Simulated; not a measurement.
# AuCu3-type PaZn₃

The computed numbers are results of PBEsol, scalar-relativistic (collinear spin) in a plane-wave PAW code at 420 eV, 8×8×8 k-mesh, Gaussian smearing of 0.05 eV; PAW files: the program's generated set soft_2.

```
CELL_PARAMETERS angstrom
4.21673 0.00000 0.00000
0.00000 4.21673 0.00000
0.00000 0.00000 4.21673
ATOMIC_POSITIONS crystal
Pa 0.00000 0.00000 0.00000
Zn 0.00000 0.50000 0.50000
Zn 0.50000 0.50000 0.00000
Zn 0.50000 0.00000 0.50000
```

The cell came from substitution into a structure type; no database entry of this phase was matched, which doesn't show that none exists.

Magnetic state: ferromagnetic, site spin moments Pa 0.38 μB.

Path: Γ–X–M–Γ–R–X | R–M, with Γ = (0.000, 0.000, 0.000), X = (0.000, 0.500, 0.000), M = (0.500, 0.500, 0.000), R = (0.500, 0.500, 0.500) in reciprocal vectors of the calculation's cell.

Problem. Is it a metal or an insulator, and if it has a gap, where are the band edges on this path?

Solution. A metal: bands cross the Fermi level.

Levels between -4 and 4 eV from the Fermi level at the path's named points:
```tsv
point	spin	below E_F (eV)	above E_F (eV)
Γ	up	-1.72 -1.72 -0.27 -0.27 -0.27	0.10 0.10 0.10 0.67 2.34 2.34 2.34 3.17 3.17 3.17
Γ	down	-1.60 -1.60 -0.14 -0.14 -0.14	0.33 0.33 0.33 0.83 2.47 2.47 2.47 3.33 3.33 3.33
X	up	-0.99 -0.80 -0.80 -0.70	0.23 0.23 0.42 0.65 0.85 0.85 3.26 3.41 3.42
X	down	-0.83 -0.68 -0.68 -0.53	0.44 0.44 0.60 0.82 1.05 1.05 3.43 3.56 3.58
M	up	-3.09 -2.69 -2.69	0.12 0.12 0.34 0.34 0.40 0.70 0.70 0.81 0.88 3.53 3.91
M	down	-2.94 -2.61 -2.61	0.26 0.26 0.53 0.53 0.56 0.91 0.91 1.04 1.06 3.59
R	up	-3.35 -3.35 -3.35 -2.43	0.03 0.03 0.03 0.57 0.57 0.57 1.24 1.24 1.24 1.32
R	down	-3.27 -3.27 -3.27 -2.39	0.19 0.19 0.19 0.80 0.80 0.80 1.38 1.38 1.38 1.46
```

It took roughly 100 core-seconds on a shared host.

No spin–orbit coupling, a notable omission for heavy elements. The run wasn't fully tested for a lower electronic state. Site moments are of spin, integrated over atomic spheres. No antiparallel order was tried.
